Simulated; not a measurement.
BaGaHO2:
```yaml
crystal:
  lattice:
    - [3.97577, 0.00000, 0.00000]
    - [0.00000, 3.97577, 0.00000]
    - [0.00000, 0.00000, 3.84706]
  atoms:
    - { symbol: Ba, position: [0.50000, 0.50000, 0.50000] }
    - { symbol: Ga, position: [0.00000, 0.00000, 0.00000] }
    - { symbol: O, position: [0.50000, 0.00000, 0.00000] }
    - { symbol: O, position: [0.00000, 0.50000, 0.00000] }
    - { symbol: H, position: [0.00000, 0.00000, 0.50000] }
```

Relaxed with PBEsol.

Q: Give the optical modes at the zone centre with their infrared activity from DFPT, PBEsol in a plane-wave PAW code.

A: Transverse frequencies, without the LO–TO term; a row sums one degenerate level.

| ω (cm⁻¹) | degeneracy | IR ((D/Å)²/amu) | activity | symmetry |
|---|---|---|---|---|
| 37i | 1 | 28.93 | IR | A2u |
| 154 | 2 | 1.47 | IR | Eu |
| 163 | 1 | 14.69 | IR | A2u |
| 225 | 1 | 0.00 | IR-inactive | B2u |
| 260 | 2 | 37.47 | IR | Eu |
| 446 | 2 | 31.49 | IR | Eu |
| 872 | 2 | 13.69 | IR | Eu |
| 942 | 1 | 78.46 | IR | A2u |

Q: How high does the top mode go among those that the LO–TO term moves?

A: 907 cm⁻¹ for q along x, 907 cm⁻¹ for q along y, 1138 cm⁻¹ for q along z.

Space group P4/mmm. The start of the workflow was typed in or built on a structure type; neither database checked (COD, Materials Project) lists it. Its standing as an ambient phase is unchecked. The PBEsol relaxation kept the symmetry of its start; phonons show weakly imaginary modes. Spin–orbit coupling is left out wherever it is not named.

Potentials: the earlier of the program's two PAW sets. The files were generated under PBE; for other functionals the program regenerates the frozen cores, and for LDA and PBEsol the local potential too.
